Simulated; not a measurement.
## Perturbing NbAgSe2O7

Base: a measured structure from the Crystallography Open Database (COD) whose atoms were relaxed with PBE, the cell held.

```
Nb Ag Se O
1.0
     5.40650   -3.89600    0.00000
     5.40650    3.89600    0.00000
     0.00000    0.00000    7.36300
Nb Ag Se O
2 2 4 14
Direct
  0.00000 0.00000 0.50000
  0.00000 0.00000 0.00000
  0.50000 0.50000 0.00000
  0.50000 0.50000 0.50000
  0.52405 0.05340 0.25000
  0.47595 0.94660 0.75000
  0.05340 0.52405 0.75000
  0.94660 0.47595 0.25000
  0.39391 0.31528 0.25000
  0.60609 0.68472 0.75000
  0.31528 0.39391 0.75000
  0.68472 0.60609 0.25000
  0.69763 0.03983 0.43526
  0.30237 0.96017 0.93526
  0.03983 0.69763 0.56474
  0.96017 0.30237 0.06474
  0.30237 0.96017 0.56474
  0.69763 0.03983 0.06474
  0.96017 0.30237 0.43526
  0.03983 0.69763 0.93526
  0.92020 0.07980 0.75000
  0.07980 0.92020 0.25000
```

Sites (sets of like atoms) are named by element and the number of their first atom in this list.

The numbers come from a DFT calculation (PBE, plane waves and PAW, scalar-relativistic, 420 eV cutoff, Γ-centred 4×4×3 k-points, Fermi–Dirac smearing 0.02 eV).

Gradients in 10²¹ V/m², for some of the sites:

| site | atoms | V_zz base | η base | V_zz variant | η variant |
| --- | --- | --- | --- | --- | --- |
| Nb1 | 1 | -11.70 | 0.03 | -13.61 | 0.45 |
| Nb2 | 2 | -11.70 | 0.03 | -11.16 | 0.04 |
| Ag3 | 3 | 11.00 | 0.13 | 11.08 | 0.13 |
| Ag4 | 4 | 11.00 | 0.13 | 10.96 | 0.13 |
| Se5 | 5 | -35.0 | 0.40 | -35.3 | 0.39 |
| Se6 | 6 | -35.0 | 0.40 | -35.0 | 0.41 |
| Se7 | 7 | -35.0 | 0.40 | -35.1 | 0.40 |
| Se8 | 8 | -35.0 | 0.40 | -35.1 | 0.40 |
| O9 | 9 | 12.60 | 0.22 | 12.88 | 0.22 |
| O13 | 13 | 12.55 | 0.14 | 12.55 | 0.25 |
| O15 | 15 | 12.55 | 0.14 | 12.27 | 0.09 |
| O17 | 17 | 12.55 | 0.14 | 12.55 | 0.16 |
| O18 | 18 | 12.55 | 0.14 | 12.23 | 0.14 |
| O22 | 22 | -1.07 | 0.02 | -1.15 | 0.39 |

Task: Which change was made?
A. volume scaled by 1.04, ions at fixed fractional positions
B. atom 13 (O) moved by 0.15 Å along (0.000, 0.150, 0.000) Å
C. z stretched by 2 %, ions at fixed fractional positions
D. volume scaled by 0.95, ions at fixed fractional positions

Result: B. It leaves 22 symmetry-distinct sites where the base has 6, which no other option does. The largest change of V_zz is on Nb1, from -11.70 to -13.61. The whole tensor moves most on Se5, by 4.27 along its most changed direction. In per cent, |V_zz| changes by -5 to +16 on Nb, 0 to +1 on Ag, 0 to +1 on Se, -2 to +7 on O (all sites that start above 0.5). Where |V_zz| stays above 0.1, η moves most on Nb1, from 0.03 to 0.45. The table leaves out 8 of the 22 sites, with |V_zz| up to 12.66; their tensors move by 0.25 at most along any direction. The statements above cover all sites.

Without spin–orbit coupling (the program notes it for Ag and Nb) the gradients can shift by some per cent, and by up to a factor of two, as the program warns.
For the variant: The atoms aren't relaxed after the move (largest force 2.0 eV/Å).

Time and hardware: 5 timed runs behind this (inputs of 22 atoms) took 75 s to 4.2 min of wall time each (median 91 s), on one thread of AMD EPYC 7R43 (Zen 3). Launch command: `dft run input.yaml --threads 1 --pin off --max-ram 3072MiB --backend cpu --events-out ev --progress --plain --runs-dir out`. The hosts were shared, and the program was a development build.
